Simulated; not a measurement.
**How far is this Cd3InO from the hull?**

Level of theory: DFT PBE, scalar-relativistic, plane waves, PAW. All cells share a 420 eV cutoff and Γ-centred k meshes spaced at most about 0.3 Å⁻¹ (about 0.25 or finer for metals, 2π included). No spin polarisation.

The zero of energy is the elements' standard structures at the same level (O₂ as a molecule); no fitted shifts are applied.

Temperature and zero-point effects are left out.

The competitors are the elements and 10 reference phases of this chemical system (from databases or known types, among them Cd3In, CdIn, CdIn2O4, CdIn3, CdO, CdO2, In2O, In2O3), relaxed at the same level; other known phases may be missing.

The candidate was reached from: random cell.

```
Cd In O
1.0
     3.22914    0.00000    0.00000
     0.00000    5.80941    0.00000
     0.00000    0.00000    5.93665
Cd In O
3 1 1
Direct
  0.00000 0.00000 0.26897
  0.00000 0.00000 0.73103
  0.00000 0.50000 0.00000
  0.00000 0.50000 0.50000
  0.50000 0.00000 0.00000
```

**Question.** Into what would it decompose?

**Answer.** Its formation energy is -0.242 eV/atom. The lowest competing mixture at this composition is this:

```
phase     space group             source  share of atoms  ΔE_f (eV/atom)
   Cd               -            element          0.6000         -0.0060
   In               -            element          0.0667         -0.0017
In2O3  Ia-3 (No. 206)  Materials Project          0.3333          -1.556
```

The lowest database cells of Cd (-0.0060) and In (-0.0017) lie slightly below the reference, hence the non-zero entries.

The mixture lies at -0.522 eV/atom, and the candidate lies 0.28 eV/atom above it. The candidate matches no cell in the subsets of the Crystallography Open Database and the Materials Project at hand. The margin is far too high for a likely synthesis.
